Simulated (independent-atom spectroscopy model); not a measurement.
**Electron backscattering and penetration of B₂Mo₂Ru**

Material: B₂Mo₂Ru, density 9.307 g/cm³ (from a DFT-relaxed cell). Monte Carlo simulation with 6000 electron tracks, free-atom Dirac elastic cross sections and the Joy-Luo stopping power; no straggling, secondaries or channelling.

Beam tilt 60° from the normal.

| beam (keV) | backscatter coefficient | mean exit energy / beam energy | depth holding 99 % of tracks (nm) | median deposition depth (nm) | radius holding 90 % of exits (nm) |
| --- | --- | --- | --- | --- | --- |
| 2 | 0.51 | 0.73 | 26 | 5.7 | 16 |
| 10 | 0.54 | 0.78 | 290 | 74 | 180 |
| 15 | 0.55 | 0.80 | 560 | 150 | 320 |

Run: 0.70 s of CPU time on 1 thread of Intel(R) Xeon(R) Processor @ 2.60GHz (shared host), peak memory 0.87 GiB.
